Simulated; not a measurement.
NbNF2:
```yaml
crystal:
  lattice:
    - [4.12843, 0.00000, 0.00000]
    - [0.00000, 4.12843, 0.00000]
    - [0.00000, 0.00000, 3.87633]
  atoms:
    - { symbol: Nb, position: [0.00000, 0.00000, 0.00000] }
    - { symbol: N, position: [0.00000, 0.00000, 0.50000] }
    - { symbol: F, position: [0.50000, 0.00000, 0.00000] }
    - { symbol: F, position: [0.00000, 0.50000, 0.00000] }
```
The run is spin-polarised and ended with a weak moment of 0.08 μB per cell, mostly on N.

Relaxed with PBE. Special points in fractions of this cell's reciprocal vectors: Γ (0.000, 0.000, 0.000); X (0.000, 0.500, 0.000); M (0.500, 0.500, 0.000); Z (0.000, 0.000, 0.500); R (0.000, 0.500, 0.500); A (0.500, 0.500, 0.500).

**Question.** List the band energies nearest the Fermi level at these points for DFT-PBE with PAW potentials.

**Answer.** In eV from the Fermi level; about four levels below and three above (degenerate sets whole), none deeper than 8.9 eV; points with the same levels are listed once.

| k | below | above |
|---|---|---|
| Γ ↑ | -0.63 -0.63 -0.17 -0.04 | 0.20 0.20 1.94 |
| X ↑ | -5.75 -1.25 -0.61 -0.09 | 0.23 0.95 1.29 |
| M ↑ | -5.31 -1.18 -1.18 -0.15 | 1.33 1.33 1.80 |
| Z ↑ | -5.47 -3.17 -3.17 -0.10 | 1.99 4.47 4.56 4.56 |
| R ↑ | -5.83 -5.41 -3.12 -2.03 | 1.01 3.11 4.57 |
| A ↑ | -5.34 -5.30 -1.98 -1.98 | 1.86 4.71 4.71 |
| Γ ↓ | -5.58 -0.56 -0.56 -0.20 | 0.19 0.19 0.20 |
| X ↓ | -6.15 -5.75 -1.19 -0.54 | 0.15 0.22 0.92 |
| M ↓ | -6.19 -6.19 -5.31 -1.12 -1.12 | 0.09 1.32 1.32 |
| Z ↓ | -5.31 -3.14 -3.14 -0.13 | 1.98 4.46 4.59 4.59 |
| R ↓ | -5.83 -5.25 -3.08 -1.99 | 0.98 3.11 4.60 |
| A ↓ | -5.30 -5.18 -1.95 -1.95 | 1.83 4.72 4.72 |

Space group P4/mmm. The start of the workflow was typed in or built on a structure type; neither database checked (COD, Materials Project) lists it. Whether it is the stable phase at ambient conditions was not checked. The cell was relaxed with PBE under the symmetry of its start; its stability against distortions is not shown here. Magnetic state: weakly spin-polarised, from a ferromagnetic start, the only order run; not a proven ground state. The cell computed holds one formula unit, so no antiferromagnetic order between neighbouring cells was within reach. No Hubbard U is applied. Spin–orbit coupling is left out wherever it is not named.

Potentials: the later of the program's two PAW sets.
